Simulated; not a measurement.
NiO, first-principles data

NiO:
```
CELL_PARAMETERS angstrom
      0.00000     2.59968     2.59968
      2.59968     0.00000     2.59968
      2.59968     2.59968     0.00000
ATOMIC_POSITIONS crystal
  Ni 0.00000 0.00000 0.00000
  O  0.25000 0.25000 0.25000
  Ni 0.50000 0.50000 0.50000
  O  0.75000 0.75000 0.75000
```
The run is spin-polarised; directions of the spins, atom by atom: ↑ 0 ↓ 0.

Space group Pm-3m (No. 221), CsCl type; conventional cell a = 2.600 Å, b = 2.600 Å, c = 2.600 Å, α = 90.00°, β = 90.00°, γ = 90.00°.

Method: the unnamed program at the PBE level (PAW). The cell and atoms are relaxed at this level. Other levels are named where they apply.

**Cell and energy**

```
Item                                                         Value
-----------------------------------------------------  -----------
Volume per atom                                            8.78 Å³
Density                                                 7.06 g/cm³
Formation energy from the elements (no fitted shifts)  -6 meV/atom
```

**Electronic structure**

```
Property                                                                     Value
------------------------------------  --------------------------------------------
Electronic character                                             metallic (no gap)
Density of states at the Fermi level  0.76 states/eV per atom (mean over ±0.08 eV)
```

**Magnetism**

```
Item                       Result
--------------  -----------------
Magnetic order  antiferromagnetic
Net moment       0.00 μB per atom
```

**Mechanics**

```
Property                             Result
----------------------------------  -------
Bulk modulus (Birch–Murnaghan fit)  192 GPa
Pressure derivative B′                  4.6
```

The cell is a constructed one: a structure type filled with these elements; neither database checked (COD, Materials Project) lists it. It is not the phase usual at ambient conditions (space group No. 225). The PBE relaxation kept the symmetry of its start, as lowered by the spin order; whether a distortion lowers the energy is not shown. Magnetic state: antiferromagnetic, chosen from 3 collinear starts compared on coarse meshes (ties went to the first, and starts can fall back to one state), not a proven ground state. Other orbital occupations within this spin state were not tried. No Hubbard U is applied. The compound may be a true metal, but semilocal functionals without U, or a wrong spin order, can also close a gap. Point labels and valley counts follow the cell and symmetry of the run, lower than the named group. The references are the lowest solids computed at this level, not always the standard phases (solids in place of the gases).

Potentials: the later of the program's two PAW sets.
